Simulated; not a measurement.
LiMgBN$_{2}$:
```cif
data_B2Li2Mg2N4
_chemical_formula_sum 'Li2 Mg2 B2 N4'
_space_group_name_H-M_alt 'I-4m2'
_space_group_IT_number 119
_space_group_name_Hall 'I -4 -2'
_cell_length_a 3.76962
_cell_length_b 3.76962
_cell_length_c 8.85999
_cell_angle_alpha 90.000
_cell_angle_beta 90.000
_cell_angle_gamma 90.000
loop_
_atom_site_label
_atom_site_type_symbol
_atom_site_symmetry_multiplicity
_atom_site_Wyckoff_symbol
_atom_site_fract_x
_atom_site_fract_y
_atom_site_fract_z
_atom_site_occupancy
Li1 Li 2 d 0.50000 0.00000 0.25000 1
Mg1 Mg 2 c 0.00000 0.50000 0.25000 1
B1 B 2 b 0.00000 0.00000 0.50000 1
N1 N 4 e 0.00000 0.00000 0.34915 1
```
(The calculation used a cell of 5 atoms; values per cell refer to that cell.)

Relaxed at zero pressure with DFT-r²SCAN with PAW potentials.

Question: The volume is lowered by 6 % and shape and atoms relax at that volume. What pressure results, and how do the axes share the change?

Answer: 5.9 GPa; a -2.6 %, b -2.6 %, c -0.8 %; the energy rises by 13 meV/atom.

Question: The gap sampled on the k-mesh is 2.97 eV before. And after?

Answer: 3.16 eV.

Question: Give the new structure.

Answer: 
Space group I-4m2 (No. 119); a = b = 3.670 Å, c = 8.787 Å, α = β = γ = 90.00°

```json
[
 {"atom": "Li", "site": "2d", "symmetry": "-4m2", "x": "0.5000", "y": "0.0000", "z": "0.2500"},
 {"atom": "Mg", "site": "2c", "symmetry": "-4m2", "x": "0.0000", "y": "0.5000", "z": "0.2500"},
 {"atom": "B", "site": "2b", "symmetry": "-4m2", "x": "0.0000", "y": "0.0000", "z": "0.5000"},
 {"atom": "N", "site": "4e", "symmetry": "2mm.", "x": "0.0000", "y": "0.0000", "z": "0.3490"}
]
```

The phase is kept; no other phase was compared at this pressure.

The workflow started from a Materials Project entry (that database holds measured and hypothetical structures alike); the Crystallography Open Database copy checked does not list it. With Li and Mg taken as one species the cell has the higher symmetry I4/mmm, so it may be an ordered model of a mixed-site phase. Its standing as an ambient phase is unchecked. Symmetry was held in the r²SCAN relaxation; its stability against distortions is not shown here.

Potentials: the later of the program's two PAW sets.
